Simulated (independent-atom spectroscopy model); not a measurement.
X-ray fluorescence of KAu₂

Material: KAu₂, density 10.74 g/cm³ (from a cell in the Crystallography Open Database). Calculated with the Sherman equation for a thick sample under monochromatic light: primary fluorescence only, ideal detector. Only a fixed set of main lines is modelled (Kα, Kβ; from Sc Lℓ, Lη, Lα, Lβ1-4,6,15, Lγ1-3; from Gd Mα and Mβ, which are rough), and Siegbahn partners within 80 eV are merged at their weighted mean. Lines under 1 keV or 0.3 % are left out.

Conditions: 40 keV photons, incidence 45°, take-off 45° from the surface.

```csv
energy (keV),assignment,relative intensity,depth (μm)
2.121,"Au Mα1,2",2.2,0.68
2.203,Au Mβ,1.4,0.73
8.494,Au Lℓ,4.1,3.6
9.628,Au Lα2,11.1,4.8
9.713,Au Lα1,100.0,4.9
10.309,Au Lη,1.9,5.6
11.160,Au Lβ6,1.9,6.7
11.205,Au Lβ4,14.1,6.7
11.443,Au Lβ1,88.7,7.1
11.583,"Au Lβ2,15",30.9,7.3
11.610,Au Lβ3,17.6,7.3
13.382,Au Lγ1,11.7,4.7
13.709,Au Lγ2,2.6,5.0
13.807,Au Lγ3,2.5,3.8
```

The depth is the 1/e sampling depth of each line in this geometry.

No peak is listed for K: its lines are not excited, lie outside the range or fall under the cut.
